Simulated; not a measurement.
An input:

Input:
```yaml
crystal:
  lattice:
    - [2.2716021899, 1.3115101358, 3.9600837873]
    - [-2.2716021899, 1.3115101358, 3.9600837873]
    - [0.0, -2.6230202717, 3.9600837873]
  atoms:
    - { symbol: Bi, position: [0.237, 0.237, 0.237] }
    - { symbol: Bi, position: [0.763, 0.763, 0.763] }
kpoints:
  mp_grid: { grid: [9, 9, 9] }
basis: { xc_grid: 2 }
hamiltonian:
  xc: pbesol
  pseudopotentials: { kind: paw }
scf:
  occupations: { method: gaussian, width: 0.1 }
relax:
  f_tol: 0.02
  max_steps: 150
  cell: {}
output: { eigenvalues: true }
```

Problem. How many symmetry operations and irreducible k-points will the run report?

Solution. 12 operations, 85 of 729 k-points.

Problem. With a cutoff of 420 eV, how many plane waves at Γ?

Solution. 1381.

It took around 40 core-seconds (rough) on shared server cores.

Space group R-3m (A7 (α-As type)). The cell was relaxed with PBEsol under the symmetry of its start. Spin–orbit coupling is left out wherever it is not named.

Potentials: the later of the program's two PAW sets.

The program is a plane-wave DFT code.
